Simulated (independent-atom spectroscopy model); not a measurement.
## X-ray reflectivity of BaTiO₃ / GaN

Model calculation of the specular X-ray reflectivity by Parratt recursion with Névot-Croce roughness and Henke factors; no beam divergence or background; θ is the grazing angle of incidence, not 2θ. Photon energy 10000 eV; layers from the top.

```csv
layer,density (g/cm³),thickness (nm),roughness of its top (nm)
BaTiO₃,5.75,22.5,0.14
GaN,6.15,substrate,0.36
```

(θ (°), log₁₀ R): (0.090, -0.02), (0.130, -0.04), (0.170, -0.05), (0.210, -0.09), (0.250, -0.19), (0.290, -0.74), (0.330, -1.28), (0.370, -1.49), (0.410, -1.75), (0.450, -2.02), (0.490, -2.13), (0.530, -2.28), (0.570, -2.50), (0.610, -2.60), (0.650, -2.67), (0.690, -2.83), (0.730, -2.98), (0.770, -3.02), (0.810, -3.09), (0.850, -3.24), (0.890, -3.34), (0.930, -3.36), (0.970, -3.43), (1.010, -3.57), (1.050, -3.63), (1.090, -3.64), (1.130, -3.73), (1.170, -3.85), (1.210, -3.89), (1.250, -3.90), (1.290, -3.98), (1.330, -4.09), (1.370, -4.11), (1.410, -4.12), (1.450, -4.21), (1.490, -4.30), (1.530, -4.31), (1.570, -4.33), (1.610, -4.41), (1.650, -4.49), (1.690, -4.49), (1.730, -4.52), (1.770, -4.60), (1.810, -4.66), (1.850, -4.66), (1.890, -4.69), (1.930, -4.77), (1.970, -4.82), (2.010, -4.82), (2.050, -4.85), (2.090, -4.93), (2.130, -4.97), (2.170, -4.97), (2.210, -5.01), (2.250, -5.08), (2.290, -5.11), (2.330, -5.12), (2.370, -5.15), (2.410, -5.22), (2.450, -5.25)

The reflectivity stays below one half from 0.29° on. Away from its ends the grid shows no minima deeper than 0.02 in log₁₀ R, and log₁₀ R is -5.2 at 2.45°. Above the critical angle this step would barely resolve the fastest fringes.
